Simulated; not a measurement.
Geometry optimisation: input, command and trajectory.

```yaml
crystal:
  lattice:
    - [1.7017975309, 0.9825332626, 7.8111553236]
    - [-1.7017975309, 0.9825332626, 7.8111553236]
    - [0.0, -1.9650665252, 7.8111553236]
  atoms:
    - { symbol: Sr, position: [0.0, 0.0, 0.0] }
    - { symbol: B, position: [0.4074, 0.4074, 0.4074] }
    - { symbol: B, position: [0.5926, 0.5926, 0.5926] }
    - { symbol: Rh, position: [0.2103, 0.2103, 0.2103] }
    - { symbol: Rh, position: [0.7897, 0.7897, 0.7897] }
basis:
  ecutwfc: 420
kpoints:
  mp_grid: { grid: [6, 6, 6] }
hamiltonian:
  xc: pbe
scf:
  occupations: { method: gaussian, width: 0.1 }
  lower_state_search: "off"
output:
  forces: true
  stress: true
  eigenvalues: true
relax:
  adjacent_minimum: "off"
  f_tol: 0.04
  max_steps: 70
  cell: { stress_tol: 0.4 }
```

```bash
dft run input.yaml --threads 1 --pin off --max-ram 2560MiB --backend cpu --events-out ev --progress --plain --runs-dir out
```

All numbers below come from DFT PBE, scalar-relativistic, plane waves, PAW.

Of 9 frames 9 are shown, positions in Å and forces in eV/Å; the SCF threshold varies from step to step. Steps run on the plane waves of an earlier cell, with a Pulay correction in the pressure. The basis is chosen afresh for the last frame, the zero of the energies, and at times for earlier ones too; energy and pressure step there, also at an unchanged geometry.

```xyz
5
Lattice="1.7018 0.9825 7.8112 -1.7018 0.9825 7.8112 0.0000 -1.9651 7.8112" Properties=species:S:1:pos:R:3:forces:R:3 pbc="T T T" step=1 free_energy_over_end_meV_per_atom=666.55 pressure_GPa=-6.32
Sr    0.0000    0.0000    0.0000    0.0000    0.0000    0.0000
B     0.0000    0.0000    9.5468    0.0000    0.0000    4.2968
B     0.0000    0.0000   13.8867    0.0000    0.0000   -4.2968
Rh    0.0000    0.0000    4.9281    0.0000    0.0000    3.2905
Rh    0.0000    0.0000   18.5054    0.0000    0.0000   -3.2905
5
Lattice="1.6989 0.9808 7.8361 -1.6989 0.9808 7.8361 0.0000 -1.9617 7.8361" Properties=species:S:1:pos:R:3:forces:R:3 pbc="T T T" step=2 free_energy_over_end_meV_per_atom=287.52 pressure_GPa=-5.18
Sr    0.0000    0.0000    0.0000    0.0000    0.0000    0.0000
B     0.0000    0.0000    9.7726    0.0000    0.0000    2.5419
B     0.0000    0.0000   13.7356    0.0000    0.0000   -2.5419
Rh    0.0000    0.0000    5.0451    0.0000    0.0000    1.8866
Rh    0.0000    0.0000   18.4631    0.0000    0.0000   -1.8866
5
Lattice="1.6745 0.9668 7.7499 -1.6745 0.9668 7.7499 0.0000 -1.9335 7.7499" Properties=species:S:1:pos:R:3:forces:R:3 pbc="T T T" step=3 free_energy_over_end_meV_per_atom=139.59 pressure_GPa=5.16
Sr    0.0000    0.0000    0.0000    0.0000    0.0000    0.0000
B     0.0000    0.0000    9.8548    0.0000    0.0000    0.4371
B     0.0000    0.0000   13.3949    0.0000    0.0000   -0.4371
Rh    0.0000    0.0000    5.0922    0.0000    0.0000   -0.2448
Rh    0.0000    0.0000   18.1575    0.0000    0.0000    0.2448
5
Lattice="1.7165 0.9910 7.6201 -1.7165 0.9910 7.6201 0.0000 -1.9820 7.6201" Properties=species:S:1:pos:R:3:forces:R:3 pbc="T T T" step=4 free_energy_over_end_meV_per_atom=97.23 pressure_GPa=0.06
Sr    0.0000    0.0000    0.0000    0.0000    0.0000    0.0000
B     0.0000    0.0000    9.8827    0.0000    0.0000    0.4714
B     0.0000    0.0000   12.9777    0.0000    0.0000   -0.4714
Rh    0.0000    0.0000    4.8765    0.0000    0.0000    1.0201
Rh    0.0000    0.0000   17.9839    0.0000    0.0000   -1.0201
5
Lattice="1.7760 1.0254 7.2479 -1.7760 1.0254 7.2479 0.0000 -2.0508 7.2479" Properties=species:S:1:pos:R:3:forces:R:3 pbc="T T T" step=5 free_energy_over_end_meV_per_atom=33.97 pressure_GPa=-3.33
Sr    0.0000    0.0000    0.0000    0.0000    0.0000    0.0000
B     0.0000    0.0000    9.5495    0.0000    0.0000    0.4674
B     0.0000    0.0000   12.1941    0.0000    0.0000   -0.4674
Rh    0.0000    0.0000    4.6474    0.0000    0.0000    0.7510
Rh    0.0000    0.0000   17.0962    0.0000    0.0000   -0.7510
5
Lattice="1.8046 1.0419 6.8677 -1.8046 1.0419 6.8677 0.0000 -2.0837 6.8677" Properties=species:S:1:pos:R:3:forces:R:3 pbc="T T T" step=6 free_energy_over_end_meV_per_atom=7.61 pressure_GPa=-2.15
Sr    0.0000    0.0000    0.0000    0.0000    0.0000    0.0000
B     0.0000    0.0000    9.1820    0.0000    0.0000    0.2867
B     0.0000    0.0000   11.4211    0.0000    0.0000   -0.2867
Rh    0.0000    0.0000    4.4207    0.0000    0.0000    0.0591
Rh    0.0000    0.0000   16.1825    0.0000    0.0000   -0.0591
5
Lattice="1.8051 1.0422 6.7681 -1.8051 1.0422 6.7681 0.0000 -2.0843 6.7681" Properties=species:S:1:pos:R:3:forces:R:3 pbc="T T T" step=7 free_energy_over_end_meV_per_atom=1.77 pressure_GPa=-0.15
Sr    0.0000    0.0000    0.0000    0.0000    0.0000    0.0000
B     0.0000    0.0000    9.1229    0.0000    0.0000    0.1337
B     0.0000    0.0000   11.1815    0.0000    0.0000   -0.1337
Rh    0.0000    0.0000    4.3414    0.0000    0.0000    0.0724
Rh    0.0000    0.0000   15.9630    0.0000    0.0000   -0.0724
5
Lattice="1.7999 1.0392 6.8270 -1.7999 1.0392 6.8270 0.0000 -2.0783 6.8270" Properties=species:S:1:pos:R:3:forces:R:3 pbc="T T T" step=8 free_energy_over_end_meV_per_atom=0.85 pressure_GPa=0.04
Sr    0.0000    0.0000    0.0000    0.0000    0.0000    0.0000
B     0.0000    0.0000    9.2300    0.0000    0.0000   -0.0284
B     0.0000    0.0000   11.2509    0.0000    0.0000    0.0284
Rh    0.0000    0.0000    4.3837    0.0000    0.0000   -0.0173
Rh    0.0000    0.0000   16.0972    0.0000    0.0000    0.0173
5
Lattice="1.7999 1.0392 6.8270 -1.7999 1.0392 6.8270 0.0000 -2.0783 6.8270" Properties=species:S:1:pos:R:3:forces:R:3 pbc="T T T" step=9 free_energy_over_end_meV_per_atom=0.00 pressure_GPa=0.10
Sr    0.0000    0.0000    0.0000    0.0000    0.0000    0.0000
B     0.0000    0.0000    9.2300    0.0000    0.0000   -0.0276
B     0.0000    0.0000   11.2509    0.0000    0.0000    0.0276
Rh    0.0000    0.0000    4.3837    0.0000    0.0000   -0.0172
Rh    0.0000    0.0000   16.0972    0.0000    0.0000    0.0172
```

The start puts this composition into another compound's structure type, which needn't suit it. At the end the space group is R-3m (tolerance 0.05 Å).

The run took 44 s on 1 thread of Arm Neoverse V1 (shared host), peak memory 0.38 GiB.

The k mesh is coarse.